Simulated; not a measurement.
# Ba₄Er: a first pass over candidate cells

The calculation used DFT PBE, scalar-relativistic, plane waves, PAW, and for the lanthanide a 4f-in-core norm-conserving potential. No spin polarisation. Energies are free energies per atom, good to about 0.1 eV/atom between metallic cells, end volumes are rough, and groups of ends are read at 0.1 Å.

The candidates are structure types from databases with the species swapped and random cells on Wyckoff sites, with guessed sizes.

```tsv
#	made from	sites	V start (Å³/atom)
1	random sites (Pm-3m)	Ba 3c, 1a; Er 1b	35.0
2	random sites (P-62m)	Ba 3g, 1a; Er 1b	39.0
3	Mn4N cell (Pm-3m)	Ba 1b, 3c; Er 1a	32.2
4	random sites (Fd-3m)	Ba 16d, 16c; Er 8b	35.4
5	random sites (P31m)	Ba 3c, 1a; Er 1a	39.5
6	SnI4 cell (P-43m)	Ba 4e; Er 1a	37.7
7	random sites (F-43m)	Ba 16e; Er 4b	37.7
8	GeF4 cell (I-43m)	Ba 8c; Er 2a	43.4
9	random sites (P4mm)	Ba 4d; Er 1b	38.3
10	BaGa4 cell (I4/mmm)	Ba 4e, 4d; Er 2a	35.0
11	random sites (P6/mmm)	Ba 2e, 2c; Er 1a	40.2
12	random sites (P4/mmm)	Ba 2e, 1c, 1b; Er 1d	39.6
13	random sites (Im-3m)	Ba 8c; Er 2a	39.9
14	random sites (Pm-3m)	Ba 3d, 1b; Er 1a	40.6
15	random sites (R3m)	Ba 9b, 3a; Er 3a	38.5
16	random sites (P6/mmm)	Ba 2e, 2c; Er 1b	40.6
17	Ba4Rh cell (Fd-3m)	Ba 32e; Er 8b	46.0
18	random sites (P4/mmm)	Ba 4i; Er 1c	42.4
19	random sites (I4/mmm)	Ba 8i; Er 2b	35.1
20	random sites (I4/mmm)	Ba 8i; Er 2a	39.7
```

Problem. What does the screen give?

Solution. The lowest end has space group R3m (No. 160) and 56.3 Å³/atom; only candidate 15 reaches it. The lowest start before relaxing, candidate 14, ends close behind. 2 other ends lie within 0.1 eV/atom of it, so the top isn't resolved yet.

```tsv
#	E start (eV/atom)	E end (eV/atom)	end group	V end (Å³/atom)	finished	same end as
15	1.68	0.00	R3m	56.3	yes	-
19	0.83	0.02	I4/mmm	50.2	yes	-
9	0.75	0.08	P4/mmm	59.6	yes	-
1	0.73	0.11	Pm-3m	60.0	yes	-
14	0.42	0.11	Pm-3m	60.0	yes	1
8	2.12	0.13	I-43m	64.0	yes	-
13	0.56	0.13	Im-3m	60.1	yes	8
18	0.76	0.19	P4/mmm	65.3	yes	-
20	1.27	0.22	I4/mmm	58.7	yes	-
10	0.65	0.22	I4/mmm	49.8	yes	-
6	1.05	0.29	P-43m	57.9	yes	-
11	1.38	0.30	P6/mmm	79.9	yes	-
5	1.64	0.31	P31m	70.2	yes	-
2	1.17	0.32	P-62m	69.4	yes	-
17	0.64	0.34	Fd-3m	57.5	yes	-
7	1.79	0.41	F-43m	65.0	yes	-
12	1.06	0.42	P4/mmm	70.8	yes	-
3	1.26	0.42	Pm-3m	53.5	yes	-
4	1.30	0.42	Fd-3m	60.7	yes	-
16	1.50	0.72	P6/mmm	93.3	yes	-
```

Energies count from the lowest end; groups are read at 0.1 Å. Ends are matched loosely, so a merged end can be a slightly distorted copy, and ends listed apart can be strained forms of one structure.

The runs shown took about 24 CPU minutes on Intel(R) Xeon(R) 6975P-C (Granite Rapids), a shared host. Some types were kept out of the candidates beforehand, so the set may lack a known form.

The lanthanide is trivalent by construction, without f bands, f moments or other valences.
